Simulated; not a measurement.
CdS in space group P6_3mc (No. 186; Cd on 2a, Cd on 2b, S on 2a, S on 2b) at seven volumes, the unnamed program at the PBEsol level (PAW), shape and atoms relaxed at each. One row is withheld.

| V (Å³/atom) | P (GPa) | gap on the k-mesh (eV) |
|---|---|---|
| 22.477 | 7.18 | 1.24 |
| 23.218 | ? | ? |
| 23.959 | 2.00 | 1.11 |
| 24.700 | 0.00 | 1.05 |
| 25.441 | -1.69 | 0.99 |
| 26.182 | -3.13 | 0.93 |
| 26.923 | -4.33 | 0.87 |

Q: Fit the shown pressures and predict the withheld one.

A: Third-order Birch–Murnaghan: P = (3/2)B₀(x^(7/2) − x^(5/2))[1 + (3/4)(B′ − 4)(x − 1)] with x = (V₀/V)^(2/3). Least squares on the six rows gives V₀ = 24.700 Å³/atom, B₀ = 61.26 GPa, B′ = 4.60. At V = 23.218, x = 1.0421 and P = 4.37 GPa. The run itself gave 4.37 GPa.

Q: Do the same for the gap.

A: A parabola in y = ln(V/V₀) gives E_g = 1.05 + (-2.0)y + (0)y² eV; at y = -0.0619 that is 1.17 eV. The run gave 1.18 eV.

A made-up cell: these elements were put on the sites of a structure type. Its sites differ from those of the usual phase in this space group: another stacking or structure type. The cell was relaxed with PBEsol under the symmetry of its start; its stability against distortions is not shown here. Spin–orbit coupling is left out wherever it is not named.

Potentials: the later of the program's two PAW sets.
